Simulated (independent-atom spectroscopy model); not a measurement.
## CaLu₂S₄: ion backscattering

Material: CaLu₂S₄, density 5.47 g/cm³ (from a DFT-relaxed cell). Calculated for a thin film: kinematic factor at the mean atomic weight, Rutherford cross section in the laboratory frame with L'Ecuyer screening, area = atoms × cross section. Energy loss, isotope splitting and nuclear resonances are left out, resolution is ideal, and atoms about as light as the ion give no peak.

Input settings:

```yaml
task: "rbs"
elements: ["Ca", "Lu", "S"]
counts: [1, 2, 4]
density: 5.47   # g/cm^3
ion: "He"
ion_energy: 2.0   # MeV
scattering_angle: 160   # deg
```

Conditions: 2 MeV ⁴He ions, scattering angle 160°.

| energy (keV) | assignment | relative intensity | kinematic factor | cross section (b/sr) |
| --- | --- | --- | --- | --- |
| 1229 | S | 10.0 | 0.6145 | 0.342 |
| 1356 | Ca | 3.9 | 0.6779 | 0.539 |
| 1830 | Lu | 100.0 | 0.9151 | 6.84 |
